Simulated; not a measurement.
Input file for the program:

Input:
```yaml
crystal:
  lattice:
    - [7.3338452487, 0.0, 0.0]
    - [0.0, 7.3338452487, 0.0]
    - [0.0, 0.0, 7.3338452487]
  atoms:
    - { symbol: In, position: [0.25, 0.0, 0.5] }
    - { symbol: In, position: [0.5, 0.25, 0.0] }
    - { symbol: In, position: [0.5, 0.75, 0.0] }
    - { symbol: In, position: [0.75, 0.0, 0.5] }
    - { symbol: In, position: [0.0, 0.5, 0.75] }
    - { symbol: In, position: [0.0, 0.5, 0.25] }
    - { symbol: P, position: [0.25, 0.5, 0.0] }
    - { symbol: P, position: [0.0, 0.25, 0.5] }
    - { symbol: P, position: [0.0, 0.75, 0.5] }
    - { symbol: P, position: [0.75, 0.5, 0.0] }
    - { symbol: P, position: [0.5, 0.0, 0.75] }
    - { symbol: P, position: [0.5, 0.0, 0.25] }
kpoints:
  mp_grid: { grid: [4, 4, 4] }
basis: { xc_grid: 2 }
hamiltonian:
  xc: pbe
  pseudopotentials: { kind: paw }
scf:
  occupations: { method: gaussian, width: 0.01 }
relax:
  f_tol: 0.01
  max_steps: 60
  cell: { stress_tol: 0.008 }
output: { eigenvalues: true }
```

Output (shortened):

```
Pseudopotential: In, paw, valence charge 13
Pseudopotential: P, paw, valence charge 5
Functional definition: PBE
Crystal: 12 atoms, lattice volume = 394.453 Å³
Basis set: ecut = 420 eV, 7809 PW (Γ), exchange–correlation on 100×100×100 points (8 copies of the dense FFT grid, shifted against one another)
Bands: 66, of which v1, the nominal top of the filled ones, is band 54 counted from 1 (53 counted from 0)
Symmetry: 48 space group operations
Space group: Pm-3n (ITA 223), of the structure as read, at distance tolerance 7.3e-5 Å
k-points: 10 of 64
SCF iter   1: F=—  HF=-38122.455755 eV  |F-HF|=—  |Δ(HF+E_count)|=         —  Δρ=1.25e-3  dr2=1.89e-2  ethr=1.77e-3  ⟨swp⟩=8.0  Hψ=2860  notcnv=0  defer=1
preconditioner: auto → Resta (q_TF=auto, 2.199 Å⁻¹)
SCF iter   2: F=—  HF=-38122.457027 eV  |F-HF|=—  |Δ(HF+E_count)|=   1.27e-3  Δρ=7.75e-4  dr2=8.13e-3  ethr=1.75e-5  ⟨swp⟩=3.0  Hψ=1429  notcnv=0  defer=58
SCF iter   3: F=—  HF=-38122.464428 eV  |F-HF|=—  |Δ(HF+E_count)|=   7.40e-3  Δρ=2.96e-4  dr2=8.14e-4  ethr=7.53e-6  ⟨swp⟩=3.6  Hψ=959  notcnv=0  defer=58
SCF iter   4: F=—  HF=-38122.465473 eV  |F-HF|=—  |Δ(HF+E_count)|=   1.05e-3  Δρ=1.10e-4  dr2=1.07e-4  ethr=7.54e-7  ⟨swp⟩=3.6  Hψ=1238  notcnv=0  defer=58
SCF iter   5: F=—  HF=-38122.465523 eV  |F-HF|=—  |Δ(HF+E_count)|=   5.04e-5  Δρ=2.83e-5  dr2=5.25e-6  ethr=9.95e-8  ⟨swp⟩=2.0  Hψ=882  notcnv=0  defer=58
SCF iter   6: F=—  HF=-38122.465178 eV  |F-HF|=—  |Δ(HF+E_count)|=   3.46e-4  Δρ=9.22e-6  dr2=4.99e-7  ethr=4.86e-9  ⟨swp⟩=2.8  Hψ=876  notcnv=0  defer=58
SCF iter   7: F=-38122.465178 eV  HF=-38122.465178 eV  |F-HF|=4.14e-8  |Δ(HF+E_count)|=   7.16e-8  Δρ=2.50e-6  dr2=5.11e-8  ethr=9.26e-11  ⟨swp⟩=14.1  Hψ=3311  notcnv=0
SCF 1 converged in 7 iterations: F = -38122.465178 eV  dr2 = 5.11e-8
relax step   1: F+E_penalty+E_count = -38122.46517799 eV  Δ(F+E_penalty+E_count) = +0.000e0 eV  max|allowed force component| = 2.656e-17 eV/Å  Δτ_max = 0.0000 Å  P = +0.006 GPa  Ω = 394.453 Å³  (7 SCF iters, dr2 threshold 1.00e-7 eV, accepted)
Crystal: 12 atoms, lattice volume = 394.453 Å³
iter 1 solved again at ethr=3.46e-8 eV; its pass at ethr=3.10e-3 eV (dr2=3.74e-5 eV) is discarded
SCF iter   1: F=—  HF=-38122.465539 eV  |F-HF|=—  |Δ(HF+E_count)|=         —  Δρ=2.61e-6  dr2=5.37e-8  ethr=3.46e-8  ⟨swp⟩=5.6  Hψ=5565  notcnv=0
preconditioner: auto → Resta (q_TF=auto, 2.199 Å⁻¹)
SCF iter   2: F=—  HF=-38122.465178 eV  |F-HF|=—  |Δ(HF+E_count)|=   3.61e-4  Δρ=1.41e-6  dr2=1.60e-8  ethr=4.97e-11  ⟨swp⟩=3.0  Hψ=1446  notcnv=0
SCF iter   3: F=—  HF=-38122.465178 eV  |F-HF|=—  |Δ(HF+E_count)|=   3.54e-9  Δρ=5.32e-7  dr2=2.22e-9  ethr=1.48e-11  ⟨swp⟩=2.0  Hψ=909  notcnv=0
SCF iter   4: F=—  HF=-38122.465178 eV  |F-HF|=—  |Δ(HF+E_count)|=  9.09e-10  Δρ=1.12e-7  dr2=4.23e-11  ethr=2.05e-12  ⟨swp⟩=2.4  Hψ=908  notcnv=0
SCF iter   5: F=—  HF=-38122.465178 eV  |F-HF|=—  |Δ(HF+E_count)|=  7.28e-12  Δρ=5.63e-8  dr2=1.09e-11  ethr=1.00e-12  ⟨swp⟩=1.2  Hψ=664  notcnv=0
SCF iter   6: F=-38122.465178 eV  HF=-38122.465178 eV  |F-HF|=1.46e-11  |Δ(HF+E_count)|=  2.18e-11  Δρ=1.19e-8  dr2=7.53e-13  ethr=1.00e-12  ⟨swp⟩=7.9  Hψ=3291  notcnv=0
SCF 2 converged in 6 iterations: F = -38122.465178 eV  dr2 = 7.53e-13
relax step   2: F+E_penalty+E_count = -38122.46517801 eV  Δ(F+E_penalty+E_count) = -2.213e-8 eV  max|allowed force component| = 1.461e-17 eV/Å  Δτ_max = 0.0000 Å  P = +0.006 GPa  Ω = 394.453 Å³  stress off target by 6.44e-3 GPa  SCF on the basis re-selected …
basis re-selected at this cell: Δ(F+E_penalty+E_count) = -2.213e-8 eV, ΔP = +0.000 GPa vs the last step
the relaxation is at rest under the 48 symmetry operations that the run kept from its start: a minimum is not shown …
SCF converged after 6 iterations
Stability not checked: this state was not tested for a lower state beside it, because too few of the mixer's solves of this state at the end of the SCF gave a …
Free energy (F): -38122.465178 eV
Harris-Foulkes:  -38122.465178 eV  (|F-HF|=1.46e-11)
Internal energy: -38122.465178 eV  (E = F + TS)
E sigma→0 (E₀):  -38122.465178 eV
Fermi energy:    4.533771 eV
--- Per-component energies (eV) ---
  E_band       = -592.375586
  E_kinetic    = 1871.570058
  E_local      = -10538.418190  (includes V_loc(G=0)·N_el)
  E_nonlocal   = 2408.040746
  E_hartree    = 4245.516529
  E_xc         = -1654.912876
  E_vxc        = -952.600641  (∫ρ·V_xc dr)
  E_paw        = -28349.888854  (= ΣΔE_a)
  E_vpaw       = -1872.000852  (= ΣTr[D̂ρ^β])
  E_aug_tail   = 0.000172  (compensation charges beyond the density's cutoff)
  E_ewald      = -6104.372762
  E_smearing   =  0.000000  (= −TS)
  E_closure    =  0.000000  (closes the sum)
  Σ components = -38122.465178   (vs F -38122.465178, Δ=0.00e0)
  [band-id]    e_kinetic+e_local+e_nonlocal+2·e_hartree+e_vxc+e_vpaw+e_augmentation_tail = -592.375649   (vs E_band -592.375586, Δ=-6.25e-5)
--- Forces (eV/Å), atoms counted from 1 ---
  atom   1  In     0.00000000     0.00000000     0.00000000
  atom   2  In     0.00000000     0.00000000     0.00000000
  atom   3  In     0.00000000     0.00000000     0.00000000
  atom   4  In     0.00000000     0.00000000     0.00000000
  atom   5  In     0.00000000     0.00000000     0.00000000
  atom   6  In     0.00000000     0.00000000     0.00000000
  atom   7  P      0.00000000     0.00000000     0.00000000
  atom   8  P      0.00000000     0.00000000     0.00000000
  atom   9  P      0.00000000     0.00000000     0.00000000
  atom  10  P      0.00000000     0.00000000     0.00000000
  atom  11  P      0.00000000     0.00000000     0.00000000
  atom  12  P      0.00000000     0.00000000     0.00000000
  max |Σ_I F_I| component: 4.67e-17 eV/Å
--- Stress (GPa, compression-positive) ---
        0.006440       0.000000       0.000000
        0.000000       0.006440       0.000000
        0.000000       0.000000       0.006440
  P = ⅓ Tr σ = 0.0064 GPa (0.064 kbar)
--- Band table (eV; the first three rows and the last of 10) ---
  k-point 0: bands = ["-10.0152", "-10.0152", "-10.0152", "-9.8942", "-9.8903", "-9.8903", "-9.8503", "-9.8503", "-9.8503", "-9.8314", "-9.8314", "-9.7865", "-9.7865", "-9.7865", "-9.7768", "-9.7768", "-9.7768", "-9.7730", "-9.7730", "-9.7730", "-9.7679", …
  k-point 1: bands = ["-10.0094", "-10.0094", "-10.0004", "-9.9132", "-9.8877", "-9.8799", "-9.8544", "-9.8447", "-9.8447", "-9.8307", "-9.8093", "-9.7960", "-9.7960", "-9.7850", "-9.7785", "-9.7785", "-9.7782", "-9.7727", "-9.7727", "-9.7717", "-9.7686", …
  k-point 2: bands = ["-10.0034", "-10.0034", "-9.9609", "-9.9609", "-9.8823", "-9.8823", "-9.8327", "-9.8327", "-9.8324", "-9.8324", "-9.8139", "-9.8139", "-9.7816", "-9.7816", "-9.7772", "-9.7772", "-9.7739", "-9.7739", "-9.7733", "-9.7733", "-9.7514", …
  k-point 9: bands = ["-9.9344", "-9.9344", "-9.9344", "-9.9344", "-9.9344", "-9.9344", "-9.8174", "-9.8174", "-9.8174", "-9.8174", "-9.7896", "-9.7896", "-9.7874", "-9.7874", "-9.7874", "-9.7874", "-9.7874", "-9.7874", "-9.7509", "-9.7509", "-9.7509", …
--- Relaxed structure (1 steps of the walk, 1 accepted, 1 SCFs on fresh bases) ---
  F+E_penalty+E_count = -38122.46517801 eV   max|allowed force component| = 1.461e-17 eV/Å   (the final SCF, on the basis selected at the relaxed cell)
  cell:  # Å, volume = 394.4530 Å³
    - [7.3338452487, 0.0, 0.0]
    - [0.0, 7.3338452487, 0.0]
    - [0.0, 0.0, 7.3338452487]
  atoms:
    - { symbol: In, position: [0.25, 0.0, 0.5] }
    - { symbol: In, position: [0.5, 0.25, 0.0] }
    - { symbol: In, position: [0.5, 0.75, 0.0] }
    - { symbol: In, position: [0.75, 0.0, 0.5] }
    - { symbol: In, position: [0.0, 0.5, 0.75] }
    - { symbol: In, position: [0.0, 0.5, 0.25] }
    - { symbol: P, position: [0.25, 0.5, 0.0] }
    - { symbol: P, position: [0.0, 0.25, 0.5] }
    - { symbol: P, position: [0.0, 0.75, 0.5] }
    - { symbol: P, position: [0.75, 0.5, 0.0] }
    - { symbol: P, position: [0.5, 0.0, 0.75] }
    - { symbol: P, position: [0.5, 0.0, 0.25] }
```

Cost: around 50 core-seconds (rough) on shared cores.

The start of the workflow was typed in or built on a structure type; neither database checked (COD, Materials Project) lists it. It is not the phase usual at ambient conditions (space group No. 216). The PBE relaxation kept the symmetry of its start; whether a distortion lowers the energy is not shown. Scalar-relativistic: spin–orbit coupling is off unless named, which matters more the heavier the elements.

Potentials: the later of the program's two PAW sets.

The program is a plane-wave DFT code.
